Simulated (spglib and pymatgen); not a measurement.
## Te₂Au: a form to analyse

```
CELL_PARAMETERS angstrom
      3.62209    -2.10455     0.00000
      3.62209     2.10455     0.00000
     -0.01077     0.00000     5.19449
ATOMIC_POSITIONS crystal
  Te 0.31867 0.31867 0.28912
  Te 0.68133 0.68133 0.71088
  Au 0.00000 0.00000 0.00000
```

Question: Give the reciprocal lattice vectors (with 2π) and the volume of the Brillouin zone.

Answer: rows in 1/Å:
```
 0.8673  -1.4928   0.0018
 0.8673   1.4928   0.0018
 0.0000   0.0000   1.2096
```

Zone volume 3.132 Å⁻³.

Question: How many irreducible k-points remain of a Γ-centred 6×6×5 mesh, with time reversal?

Answer: 55 of 180.

Coordinates from mp-567525 of the Materials Project (computed, not measured). Analysis: spglib and pymatgen, 0.01 Å.
